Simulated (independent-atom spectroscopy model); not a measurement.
Calculated thin-foil intensities (RBEB ionisation, xraylib yields and rates) for an ideal detector. Only a fixed set of main lines is modelled (Kα, Kβ; from Sc Lℓ, Lη, Lα, Lβ1-4,6,15, Lγ1-3; from Gd Mα and Mβ, which are rough), and Siegbahn partners within 80 eV are merged at their weighted mean. Lines under 0.5 % are left out. Conditions: 100 keV beam, spectrum up to 40 keV.

Question: Every element of the compound shows at least one peak. Which elements are present, and in what ratio?

```
energy (keV)  relative intensity
       1.185                26.3
       1.217                10.5
       2.010                84.7
       2.136                 3.8
       2.253                 3.8
       2.382                 1.1
       2.558               100.0
       2.683                36.1
       2.755                 8.2
       2.763                0.68
       2.836                 5.5
       2.965                 2.0
       3.181                 1.4
       5.362                 1.7
       6.054                40.7
       6.687                 3.5
       6.713                18.1
       6.832                 5.0
       7.102                 6.9
       7.790                 3.2
       8.098                 2.0
      19.150                10.3
      19.279                19.5
      21.649                 5.2
      22.074                0.83
```

In this model the signal per atom, relative to the largest, is 0.814 for the peak at 6.054, 0.847 for the peak at 2.010, 1.00 for the peak at 2.558.

Answer: GdP₂Ru₂. Assignments: 1.185 Gd Mα1,2, 1.217 Gd Mβ, 2.010 P Kα1,2, 2.136 P Kβ1,3, 2.253 Ru Lℓ, 2.382 Ru Lη, 2.558 Ru Lα1,2, 2.683 Ru Lβ1, 2.755 Ru Lβ3,4, 2.763 Ru Lβ6, 2.836 Ru Lβ2,15, 2.965 Ru Lγ1, 3.181 Ru Lγ2,3, 5.362 Gd Lℓ, 6.054 Gd Lα1,2, 6.687 Gd Lβ4, 6.713 Gd Lβ1, 6.832 Gd Lβ3, 7.102 Gd Lβ2,15, 7.790 Gd Lγ1, 8.098 Gd Lγ2,3, 19.150 Ru Kα2, 19.279 Ru Kα1, 21.649 Ru Kβ1,3, 22.074 Ru Kβ2. Intensity over signal per atom gives Gd 40.7/0.814 ≈ 50, P 84.7/0.847 ≈ 100, Ru 100.0/1.00 ≈ 100, in the ratio 1 : 2 : 2.
